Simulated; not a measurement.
What DFT gives for AgHgSF

```
F S Ag Hg
1.0
     6.36880    0.00000    0.00000
     0.00000    6.96034    0.00000
     0.00000    0.00000    7.62965
F S Ag Hg
4 4 4 4
Direct
  0.99488 0.38662 0.64986
  0.50512 0.61338 0.14986
  0.49488 0.11338 0.35014
  0.00512 0.88662 0.85014
  0.99880 0.35870 0.15240
  0.50120 0.64130 0.65240
  0.49880 0.14130 0.84760
  0.00120 0.85870 0.34760
  0.90680 0.17300 0.40150
  0.59320 0.82700 0.90150
  0.40680 0.32700 0.59850
  0.09320 0.67300 0.09850
  0.25048 0.23446 0.01110
  0.24952 0.76554 0.51110
  0.75048 0.26554 0.98890
  0.74952 0.73446 0.48890
```

The numbers come from plane-wave PAW DFT: r2SCAN, no spin polarisation, 500 eV, 4×4×4 Γ-centred k points, fermi-dirac occupations (width 0.1 eV). Nothing was relaxed.

(1) What is the character of the valence top and the conduction bottom?

(2) Metal or insulator? Give the gap.

(3) What is the formation energy?

(4) Is the cell too large or too small?

(5) Give the Bader charges.

Origin: a known structure type with other elements, at an estimated volume, so it need not be a known compound. Caveats: no spin-orbit coupling, which can shift this gap by tenths of an eV; atoms or cell far from equilibrium.

Answers

(1) Within 0.7 eV of the edges, the states project mainly on S p (47 %) and Ag d (35 %) below the gap and on Ag s (50 %) and S s (18 %) above it.

(2) The gap is 1.75 eV, direct at the points sampled.

(3) -0.33 eV an atom against the elements' usual phases (free molecules for gases, crystals otherwise, with no correction for O₂ or N₂), so it is bound against them; other compounds may still compete. Relaxing would lower it.

(4) The pressure is 13.8 GPa (compression positive), so with the atoms held at these fractions the cell would first expand; the forces are large, so a full relaxation may end otherwise. The principal stresses 10.4, 10.8, 20.3 GPa differ, so its shape would change too.

(5) Bader charges in e: Ag +0.56, Hg +0.65, S -0.41, F -0.80. In the mean Hg gives up most and F takes most.

Run time: the run behind this (16 atoms in its input) took 3.8 min on one thread (processor not recorded). The program was a development build.
